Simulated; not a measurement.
TiO2 (anatase, I4_1/amd) under volume change, PBEsol (plane waves, PAW), shape and atoms relaxed at each volume.

```
V (Å³/atom)  E − E(relaxed) (meV/atom)  P (GPa)  gap on the k-mesh (eV)
-----------  -------------------------  -------  ----------------------
10.294                               …        …                       …
10.633                            24.4    11.89                    2.01
10.973                             5.9     5.70                    2.08
11.312                             0.0     0.00                    2.12
11.651                               …        …                       …
11.991                            21.5    -9.80                    2.14
12.330                            46.6   -13.88                    2.13
```

Problem. What belongs in the gaps?

Solution. 
- 11.651, E − E(relaxed) (meV/atom): 5.6
- 11.651, P (GPa): -5.17
- 11.651, gap on the k-mesh (eV): 2.14
- 10.294, E − E(relaxed) (meV/atom): 56.6
- 10.294, P (GPa): 18.61
- 10.294, gap on the k-mesh (eV): 1.90

Problem. What does a third-order Birch–Murnaghan fit give for V₀, B₀ and B′?

Solution. V₀ = 11.31 Å³/atom, B₀ = 179 GPa, B′ = 2.2.

The cell was relaxed with PBEsol under the symmetry of its start. No spin polarisation was allowed.

Potentials: the later of the program's two PAW sets.
